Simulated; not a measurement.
Al₂GaN₃ in space group Cm (No. 8; Pearson symbol mS24), DFT-PBEsol with PAW potentials, all energies at zero smearing, with the estimated change up to a 700 eV cutoff added, with one set of potentials and settings (totals compare only within such a set). Cell of 12 atoms (4 Al, 2 Ga, 6 N): -11869.497 eV.

```json
[
 {"element": "Al", "reference phase": "Fm-3m, 1 atoms in the cell", "E (eV/atom)": "-524.5507"},
 {"element": "Ga", "reference phase": "Cmce, 4 atoms in the cell", "E (eV/atom)": "-3743.2031"},
 {"element": "N", "reference phase": "P2_13, 8 atoms in the cell", "E (eV/atom)": "-378.4882"}
]
```

Formation energy per atom, worked out: (-11869.497 − 4×(-524.5507) − 2×(-3743.2031) − 6×(-378.4882))/12 = -1.163 eV/atom (-112 kJ per mol of atoms), at 0 K, without zero-point energy or fitted corrections.

The first step of the workflow began from a Materials Project structure, measured or hypothetical; the Crystallography Open Database copy checked does not list it. With Al and Ga taken as one species the cell has the higher symmetry P6_3mc, so it may be an ordered model of a mixed-site phase. Its standing as an ambient phase is unchecked. The PBEsol relaxation kept the symmetry of its start; of distortions, only those at the zone centre were tested. The references are the lowest solids computed at this level, not always the standard phases (solids in place of the gases).

Potentials: the later of the program's two PAW sets.
